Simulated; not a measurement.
MgS:
```
MgS
1.0
    0.00000     2.84874     2.84874
    2.84874     0.00000     2.84874
    2.84874     2.84874     0.00000
S Mg
1 1
Direct
  0.75000   0.75000   0.75000
  0.00000   0.00000   0.00000
```

Tensor components refer to the Cartesian frame of this cell.

Problem. Give the high-frequency dielectric tensor and the Born effective charge tensors of the independent atoms from DFPT, plane-wave PAW PBE.

Solution. 
ε∞:
```
4.04  0.00  0.00
0.00  4.04  0.00
0.00  0.00  4.04
```
Z* of atom 1 (S), rows: field, columns: displacement, in e:
```
-1.90   0.00   0.00
 0.00  -1.90   0.00
 0.00   0.00  -1.90
```
Z* of atom 2 (Mg), rows: field, columns: displacement, in e:
```
1.90  0.00  0.00
0.00  1.90  0.00
0.00  0.00  1.90
```

Static charges for comparison (Bader): S1 -1.63, Mg2 +1.63 e. Born charges measure polarisation by displacement and can exceed these by far.

Space group F-43m (zinc blende). A made-up cell: these elements were put on the sites of a structure type; the Crystallography Open Database copy checked does not list it. COD files the formula under space group No. 225, so this cell is another polymorph or a model. Its standing as an ambient phase is unchecked. Symmetry was held in the PBE relaxation; phonons on a q-mesh show no instability.

Potentials: the later of the program's two PAW sets.
